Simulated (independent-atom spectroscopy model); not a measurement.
# X-ray reflectivity of Be / SrTiO₃

Simulated: specular X-ray reflectivity by Parratt recursion with Névot-Croce roughness and Henke factors; no beam divergence or background; θ is the grazing angle of incidence, not 2θ. Photon energy 10000 eV; layers from the top.

```
 layer  density (g/cm³)  thickness (nm)  roughness of its top (nm)
    Be             1.83            16.6                       0.97
SrTiO₃             5.12       substrate                       0.52
```

```
θ (°)  log₁₀ R
  0.1     0.00
 0.15     0.00
  0.2    -0.04
 0.25    -0.17
  0.3    -1.20
 0.35    -2.11
  0.4    -2.13
 0.45    -2.16
  0.5    -2.58
 0.55    -3.24
  0.6    -3.11
 0.65    -3.03
  0.7    -3.31
 0.75    -3.83
  0.8    -3.83
 0.85    -3.72
  0.9    -3.89
 0.95    -4.27
    1    -4.40
 1.05    -4.32
  1.1    -4.42
 1.15    -4.69
  1.2    -4.87
 1.25    -4.86
  1.3    -4.93
 1.35    -5.12
  1.4    -5.30
 1.45    -5.35
  1.5    -5.42
 1.55    -5.57
  1.6    -5.72
 1.65    -5.82
  1.7    -5.90
 1.75    -6.02
  1.8    -6.16
 1.85    -6.27
  1.9    -6.37
 1.95    -6.49
    2    -6.62
 2.05    -6.74
```

The reflectivity stays below one half from 0.3° on. Away from its ends the grid shows 3 minima deeper than 0.02 in log₁₀ R, and log₁₀ R is -6.7 at 2.05°.
